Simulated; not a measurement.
Relaxed ZrN (rock salt):

```yaml
crystal:
  lattice:
    - [0.00000, 2.29761, 2.29761]
    - [2.29761, 0.00000, 2.29761]
    - [2.29761, 2.29761, 0.00000]
  atoms:
    - { symbol: N, position: [0.00000, 0.00000, 0.00000] }
    - { symbol: Zr, position: [0.50000, 0.50000, 0.50000] }
```

In each cell atom 1 (N, nearest neighbour Zr at 2.298 Å; its periodic images, 3.2 Å or more away, move with it) moves by s·(1.000, 0.000, 0.000) (along Cartesian x), the rest being held.

Calculation: PBE (plane waves to 420 eV, PAW, scalar-relativistic). k mesh 14×14×14 (Γ-centred), Fermi-Dirac smearing 0.05 eV. Energies are smeared free energies. Left out: 4 of 11 points, with atoms too close for the PAW data. With partly filled bands, energies and forces of such displacements shift with the k mesh and the smearing. The PAW data are the program's earlier set. ZrN is run without spin polarisation. ZrN was relaxed with its symmetry unable to fall. ΔE is measured from the undisplaced structure.

The scan covers s from -0.414 to 0.414 Å in 7 points.

### Question
Is the energy the same for equal positive and negative displacements?

### Answer
Even: the same for both signs. With its periodic images moving along, the atom's site symmetry in this cell is m-3m.

### Question
What force acts on the atom along the line at s = -0.414 Å?

### Answer
5.13 eV/Å.

### Question
What is the force constant k = d²E/ds² of this move at s = 0?

### Answer
9.89 eV/Å².

### Question
With two atoms in the cell this is the zone-centre optical mode. What wavenumber follows?

### Answer
471 cm⁻¹.

(For displaced atoms, the force is minus the slope of the energy, and its curvature is a force constant, which sets phonon frequencies.)
